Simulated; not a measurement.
With r²SCAN (plane waves, PAW), BaTiO3 in the trigonal phase (R3m; Ba on 3a, Ti on 3a, O on 9b) relaxes to a = 5.681 Å, c = 6.994 Å. Ba has 12 nearest neighbours from 2.78 Å (cuboctahedral). Its formation energy from the elements is -326 kJ/mol of atoms, with no fitted shifts.

The Kohn–Sham gap is 2.87 eV (indirect). The screened hybrid HSE06 puts the gap at 3.96 eV. Gap from r²SCAN with spin–orbit coupling: 2.86 eV. The electron mass is 0.92, 1.4, 5.1 mₑ (principal values). The hole mass is 1.3, 1.3, 2.3 mₑ (principal values).

An equation-of-state fit gives a bulk modulus of 116 GPa. The relaxed-ion elastic constants in GPa are C11 = 260, C12 = 72.6, C13 = 33.1, C14 = -45.6, C33 = 241, C44 = 40.5. The elastic constants imply a Debye temperature near 424 K. Perturbation theory gives ε∞ = 5.42 (xx = yy), 4.92 (zz). Letting the ions move raises it to ε0 = 46.8 (xx = yy), 24.0 (zz). Born charges are Ba +2.77, Ti +5.96, O -2.91 e. Without the LO–TO term the highest mode at Γ lies at 540 cm^-1. Bader charges are Ba +1.58, Ti +2.29, O -1.29 e.

This is a known low-temperature phase of the composition, computed here at zero pressure and temperature. The cell was relaxed with r²SCAN under the symmetry of its start; its stability against distortions is not shown here. No spin polarisation was allowed. The references are the lowest solids computed at this level, not always the standard phases (solids in place of the gases). Spin–orbit coupling is left out wherever it is not named.

Potentials: the earlier of the program's two PAW sets. The files were generated under PBE; for other functionals the program regenerates the frozen cores, and for LDA and PBEsol the local potential too.
